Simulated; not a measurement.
Input:

Bi$_{2}$Se$_{3}$:
```yaml
crystal:
  lattice:
    - [2.07460, 1.19777, 9.82356]
    - [-2.07460, 1.19777, 9.82356]
    - [0.00000, -2.39554, 9.82356]
  atoms:
    - { symbol: Bi, position: [0.39900, 0.39900, 0.39900] }
    - { symbol: Bi, position: [0.60100, 0.60100, 0.60100] }
    - { symbol: Se, position: [0.00000, 0.00000, 0.00000] }
    - { symbol: Se, position: [0.21510, 0.21510, 0.21510] }
    - { symbol: Se, position: [0.78490, 0.78490, 0.78490] }
```

This is the r²SCAN+D4-relaxed structure.

Q: All from the unnamed program at the r²SCAN+D4 level (PAW), unless another level is named. Predict the Bader charges.

A: Bi +1.11, Se -0.91 to -0.66 e.

Space group R-3m. Symmetry was held in the r²SCAN+D4 relaxation. Spin–orbit coupling is left out wherever it is not named.

Potentials: the earlier of the program's two PAW sets. The files were generated under PBE; for other functionals the program regenerates the frozen cores, and for LDA and PBEsol the local potential too.
